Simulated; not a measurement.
MgGa₂O₄ as an ordered normal spinel (Fd-3m, all Ga on octahedral sites; real samples are largely inverse) at seven volumes, DFT-r²SCAN with PAW potentials, atoms relaxed at each in a fixed cubic cell. One row is withheld.

| V (Å³/atom) | P (GPa) | gap on the k-mesh (eV) |
|---|---|---|
| 9.425 | 21.46 | 4.94 |
| 9.736 | 13.13 | 4.64 |
| 10.047 | 6.03 | 4.37 |
| 10.357 | -0.01 | 4.10 |
| 10.668 | -5.17 | 3.86 |
| 10.979 | ? | ? |
| 11.290 | -13.31 | 3.40 |

Task: Fit the shown pressures and predict the withheld one.

Result: P = (3/2)B₀(x^(7/2) − x^(5/2))[1 + (3/4)(B′ − 4)(x − 1)] with x = (V₀/V)^(2/3). Least squares on the six rows gives V₀ = 10.357 Å³/atom, B₀ = 186 GPa, B′ = 4.31. At V = 10.979, x = 0.9619 and P = -9.57 GPa. The run itself gave -9.57 GPa.

Task: Do the same for the gap.

Result: A parabola in y = ln(V/V₀) gives E_g = 4.10 + (-8.5)y + (4)y² eV; at y = 0.0583 that is 3.62 eV. The run gave 3.62 eV.

The r²SCAN relaxation kept the symmetry of its start; of distortions, only those at the zone centre were tested. Scalar-relativistic: spin–orbit coupling is off unless named, which matters more the heavier the elements.

Potentials: the later of the program's two PAW sets.
